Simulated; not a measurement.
MgSnP2 as one 4-atom ordering (P-4m2) on the zincblende lattice, relaxed with r2SCAN, was run under altered settings. All numbers are computed, without spin polarisation but where a row says otherwise.

```yaml
crystal:
  lattice:
    - [4.08476, 0.00000, 0.00000]
    - [0.00000, 4.08476, 0.00000]
    - [0.00000, 0.00000, 5.96985]
  atoms:
    - { symbol: Mg, position: [0.00000, 0.00000, 0.00000] }
    - { symbol: P, position: [0.00000, 0.50000, 0.24852] }
    - { symbol: Sn, position: [0.50000, 0.50000, 0.50000] }
    - { symbol: P, position: [0.50000, 0.00000, 0.75148] }
```

The base run's other keys:
```yaml
kpoints:
  mp_grid: { grid: [4, 4, 4] }
hamiltonian:
  xc: pbesol
scf:
  occupations: { method: fixed }
  n_extra_bands: 5
```

It takes 6 iterations with 1923 plane waves at 420 eV and 18 k points, and leaves a mean stress of -0.36 GPa. The gap over this mesh is 0.526 eV. It ran on 4 threads of Arm Neoverse V2, on a shared host.

Outcomes, with energy and stress as changes against the base:
```csv
setting,outcome,ΔF (meV/atom),Δ mean stress (GPa),gap on the mesh (eV),iterations,wall time
basis.ecutwfc: 200,"converged, warned",+1980,+0.14,0.583,7,0.52 s
"kpoints.mp_grid.shift: [0.5, 0.5, 0.5]",converged,-34,-0.21,1.912,7,0.56 s
"kpoints.mp_grid.grid: [5, 5, 5]",converged,-12.1,-0.07,0.532,6,1.1 s
basis.ecutwfc: 120,not converged,–,–,–,61,0.97 s
scf.convergence.dr2_threshold: 1e-12,converged,0.0,0.00,0.526,10,1.2 s
scf.convergence.dr2_threshold: 0.0,refused,–,–,–,–,0.01 s
"kpoints.mp_grid.grid: [0, 4, 4]",refused,–,–,–,–,0.08 s
"kpoints.mp_grid.grid: [8, 8, 1]",converged,-47,-0.22,0.545,7,0.94 s
"kpoints.mp_grid.grid: [1, 1, 8]",converged,+1982,+13.01,0.389,8,0.51 s
scf.occupations: fermi_dirac 0.001,converged,0.0,0.00,0.526,6,1 s
basis.xc_grid: 1,converged,0.0,0.00,0.526,6,1 s
scf.occupations: gaussian 0.001,converged,0.0,0.00,0.526,6,1 s
hamiltonian.xc: b3pw,refused,–,–,–,–,0.01 s
hamiltonian.xc: scan,refused,–,–,–,–,0.01 s
```
A dash marks a value that wasn't obtained or can't be compared. Stress is positive in compression. The base took 1 s.

- basis.ecutwfc: 200. 665 plane waves in place of 1923. The free energy moves by +1980 meV an atom, the mean stress by +0.14 GPa and the gap on the mesh by +0.057 eV (to 0.583). The basis is too small: these are errors of the cutoff. Warned: cutoff below recommended.
- kpoints.mp_grid.shift: [0.5, 0.5, 0.5]. The free energy moves by -34 meV an atom, the mean stress by -0.21 GPa and the gap on the mesh by +1.385 eV (to 1.912). The gap changes mostly because other points are sampled; a mesh that misses a band edge overestimates it.
- basis.ecutwfc: 120. The run did not converge. It stopped after 61 iterations; the base needs 6. Nothing that it printed is a property of the solid. Error: did not converge after 61 iterations: dr2 = 4.64e-4 (threshold 1.00e-7), under the density mixer `msr1`, which `scf.mixing.algorithm: auto` chose by the deck's other keys (type `scf.mixing.algorithm: msr1` to keep it) […]
- scf.convergence.dr2_threshold: 0.0. The program doesn't start. Error: invalid value for `scf.convergence.dr2_threshold`: must be finite and > 0; got 0 eV
- kpoints.mp_grid.grid: [0, 4, 4]. The input is refused before any iteration. Error: invalid value for `kpoints.mp_grid.grid`: each dimension must be in 1..=255
- kpoints.mp_grid.grid: [8, 8, 1]. The free energy moves by -47 meV an atom, the mean stress by -0.22 GPa (single components by up to 2.9) and the gap on the mesh by +0.019 eV (to 0.545). The mesh is too coarse.
- kpoints.mp_grid.grid: [1, 1, 8]. The free energy moves by +1982 meV an atom, the mean stress by +13.01 GPa and the gap on the mesh by -0.138 eV (to 0.389). The mesh is too coarse.
- hamiltonian.xc: b3pw. The input is refused before any iteration. Error: YAML parse error: line 14 column 7: hamiltonian.xc: unknown variant `b3pw`, expected one of […]
- hamiltonian.xc: scan. The input is refused before any iteration. Error: YAML parse error: line 14 column 7: hamiltonian.xc: unknown variant `scan`, expected one of […]

Within 1 meV an atom, 0.1 GPa and 0.005 eV of the base stay: scf.convergence.dr2_threshold: 1e-12; scf.occupations: fermi_dirac 0.001; basis.xc_grid: 1; scf.occupations: gaussian 0.001.

Spin-orbit coupling is left out, which matters wherever the heavy atoms make up the band edges.
